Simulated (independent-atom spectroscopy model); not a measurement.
# Cs₄KLiGa₂F₁₂: electron-excited X-ray lines

Material: Cs₄KLiGa₂F₁₂, density 4.203 g/cm³ (from a DFT-relaxed cell). Calculated thin-foil intensities (RBEB ionisation, xraylib yields and rates) for an ideal detector. Only a fixed set of main lines is modelled (Kα, Kβ; from Sc Lℓ, Lη, Lα, Lβ1-4,6,15, Lγ1-3; from Gd Mα and Mβ, which are rough), and Siegbahn partners within 80 eV are merged at their weighted mean. Lines under 0.5 % are left out.

Conditions: 100 keV beam, spectrum up to 20 keV.

| energy (keV) | assignment | relative intensity |
| --- | --- | --- |
| 0.677 | F Kα1,2 | 100.0 |
| 0.957 | Ga Lℓ | 1.4 |
| 0.984 | Ga Lη | 0.58 |
| 1.098 | Ga Lα1,2 | 27.1 |
| 1.125 | Ga Lβ1 | 12.3 |
| 1.193 | Ga Lβ3,4 | 1.5 |
| 3.313 | K Kα1,2 | 13.4 |
| 3.590 | K Kβ1,3 | 1.5 |
| 3.795 | Cs Lℓ | 1.8 |
| 4.142 | Cs Lη | 0.60 |
| 4.285 | Cs Lα1,2 | 48.3 |
| 4.620 | Cs Lβ1 | 21.4 |
| 4.690 | Cs Lβ3,4 | 8.5 |
| 4.935 | Cs Lβ2,15 | 7.3 |
| 5.281 | Cs Lγ1 | 3.3 |
| 5.549 | Cs Lγ2,3 | 1.9 |
| 9.243 | Ga Kα1,2 | 21.4 |
| 10.263 | Ga Kβ1,3 | 3.0 |

Q: How do the shares of the listed intensity compare with the atomic fractions?

A: F: 36.3 % of the intensity, 60.0 % of the atoms; Cs: 33.8 % of the intensity, 20.0 % of the atoms; Ga: 24.5 % of the intensity, 10.0 % of the atoms; K: 5.4 % of the intensity, 5.0 % of the atoms. Ionisation cross sections and fluorescence yields differ from line to line. No peak is listed for Li (not excited, outside the range or under the cut).
